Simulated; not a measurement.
A starting guess for Sc:

```xyz
2
Lattice="3.3100 0.0000 0.0000 -1.6550 2.8665 0.0000 0.0000 0.0000 5.2761" Properties=species:S:1:pos:R:3 pbc="T T T"
Sc     0.0000     1.9110     3.9571
Sc     1.6550     0.9555     1.3190
```

### Question
What pressure does r²SCAN (plane waves, PAW) find here?

### Answer
-0.1 GPa.

### Question
Cell and atoms are relaxed under the start's symmetry. What changes?

### Answer
The volume shrinks by 0.3 % and the energy changes by -2 meV/atom; space group P6_3/mmc. Structure at the end of this first relaxation, on a coarse k-mesh:
```xyz
2
Lattice="3.3314 0.0000 0.0000 -1.6657 2.8850 0.0000 0.0000 0.0000 5.1924" Properties=species:S:1:pos:R:3 pbc="T T T"
Sc     0.0000     1.9234     3.8943
Sc     1.6657     0.9617     1.2981
```

The cell was relaxed with r²SCAN under the symmetry of its start. No spin polarisation was allowed.

Potentials: the earlier of the program's two PAW sets. The files were generated under PBE; for other functionals the program regenerates the frozen cores, and for LDA and PBEsol the local potential too.
